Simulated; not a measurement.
# Hydrogen-ended nanocrystal of SiC, Si13C13H30

PAW, plane waves. PBEsol relaxation at the Γ point alone; single points on the relaxed atoms at the Γ point alone. No spin–orbit coupling unless named.

Relaxed structure:

```cif
data_structure
_symmetry_space_group_name_H-M 'P 1'
_symmetry_Int_Tables_number 1
_cell_length_a 19.6000
_cell_length_b 19.6000
_cell_length_c 19.6000
_cell_angle_alpha 90.000
_cell_angle_beta 90.000
_cell_angle_gamma 90.000
_cell_volume 7529.54
loop_
_atom_site_label
_atom_site_type_symbol
_atom_site_fract_x
_atom_site_fract_y
_atom_site_fract_z
_atom_site_occupancy
Si1 Si 0.47187 0.47175 0.47176 1
Si2 Si 0.47257 0.47200 0.69473 1
Si3 Si 0.47262 0.69473 0.47213 1
Si4 Si 0.69484 0.47154 0.47154 1
Si5 Si 0.36050 0.58375 0.47229 1
Si6 Si 0.58336 0.35989 0.47180 1
Si7 Si 0.58313 0.58258 0.47135 1
Si8 Si 0.36044 0.47223 0.58370 1
Si9 Si 0.58341 0.47186 0.35995 1
Si10 Si 0.58315 0.47126 0.58255 1
Si11 Si 0.47217 0.36016 0.58354 1
Si12 Si 0.47221 0.58357 0.36019 1
Si13 Si 0.47204 0.58273 0.58284 1
C1 C 0.30603 0.52812 0.52809 1
C2 C 0.52774 0.30558 0.52779 1
C3 C 0.52778 0.52780 0.30562 1
C4 C 0.52785 0.52738 0.52743 1
C5 C 0.41723 0.41720 0.52929 1
C6 C 0.41765 0.63850 0.52665 1
C7 C 0.63853 0.41670 0.52610 1
C8 C 0.41726 0.52934 0.41723 1
C9 C 0.41757 0.52653 0.63853 1
C10 C 0.63853 0.52617 0.41679 1
C11 C 0.52907 0.41699 0.41697 1
C12 C 0.52685 0.41699 0.63831 1
C13 C 0.52684 0.63835 0.41704 1
H1 H 0.51663 0.51591 0.73960 1
H2 H 0.42905 0.42844 0.74047 1
H3 H 0.51677 0.73951 0.51605 1
H4 H 0.42908 0.74057 0.42869 1
H5 H 0.74002 0.51533 0.51540 1
H6 H 0.74028 0.42786 0.42782 1
H7 H 0.27250 0.49611 0.49604 1
H8 H 0.27258 0.56016 0.56018 1
H9 H 0.49559 0.27204 0.49589 1
H10 H 0.55985 0.27212 0.55980 1
H11 H 0.49564 0.49591 0.27207 1
H12 H 0.55989 0.55983 0.27218 1
H13 H 0.31656 0.62845 0.42787 1
H14 H 0.62770 0.31577 0.42720 1
H15 H 0.62754 0.62675 0.51586 1
H16 H 0.38445 0.38456 0.49677 1
H17 H 0.38562 0.67116 0.55975 1
H18 H 0.67111 0.38443 0.55905 1
H19 H 0.31643 0.42780 0.62832 1
H20 H 0.62787 0.42728 0.31592 1
H21 H 0.62766 0.51574 0.62666 1
H22 H 0.38447 0.49684 0.38458 1
H23 H 0.38555 0.55963 0.67120 1
H24 H 0.67114 0.55915 0.38456 1
H25 H 0.42767 0.31634 0.62829 1
H26 H 0.42770 0.62823 0.31630 1
H27 H 0.51681 0.62683 0.62706 1
H28 H 0.49634 0.38443 0.38432 1
H29 H 0.55986 0.38475 0.67086 1
H30 H 0.55989 0.67090 0.38484 1
```

(1) What are the mean bond lengths by pair (pairs within 1.2 times the sum of covalent radii, less contacts 15 % beyond the pair's median; cation–cation pairs of compounds aside; long ionic contacts are cut short by that bound)?

(2) What gap lies between the top filled and the lowest empty level in the single points?

## Answers

(1) C–H 1.106 ± 0.001 Å (standard deviation, 15 bonds); C–Si 1.881 ± 0.004 Å (standard deviation, 37 bonds); H–Si 1.505 ± 0.001 Å (standard deviation, 15 bonds).

(2) HSE06 5.93 eV (100 s on NVIDIA H100); PBE0 6.67 eV (92 s on NVIDIA H100).
